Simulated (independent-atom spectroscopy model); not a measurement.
**X-ray reflectivity of Ru / Co / InP**

Calculated: specular X-ray reflectivity by Parratt recursion with Névot-Croce roughness and Henke factors; no beam divergence or background; θ is the grazing angle of incidence, not 2θ. Photon energy 6930.3 eV; layers from the top.

```
layer  density (g/cm³)  thickness (nm)  roughness of its top (nm)
   Ru            10.95             5.4                       0.68
   Co             7.69            5.46                       0.14
  InP             4.81       substrate                       0.93
```

(θ (°), log₁₀ R): (0.100, -0.02), (0.150, -0.03), (0.200, -0.04), (0.250, -0.05), (0.300, -0.06), (0.350, -0.09), (0.400, -0.16), (0.450, -0.26), (0.500, -0.43), (0.550, -0.68), (0.600, -0.94), (0.650, -1.15), (0.700, -1.29), (0.750, -1.41), (0.800, -1.55), (0.850, -1.74), (0.900, -2.00), (0.950, -2.34), (1.000, -2.78), (1.050, -3.28), (1.100, -3.42), (1.150, -3.22), (1.200, -3.09), (1.250, -3.05), (1.300, -3.06), (1.350, -3.11), (1.400, -3.16), (1.450, -3.20), (1.500, -3.25), (1.550, -3.31), (1.600, -3.38), (1.650, -3.49), (1.700, -3.63), (1.750, -3.82), (1.800, -4.07), (1.850, -4.39), (1.900, -4.86), (1.950, -5.62), (2.000, -5.92), (2.050, -5.26)

The reflectivity stays below one half from 0.5° on. Away from its ends the grid shows 2 minima deeper than 0.02 in log₁₀ R, and log₁₀ R is -5.3 at 2.05°.
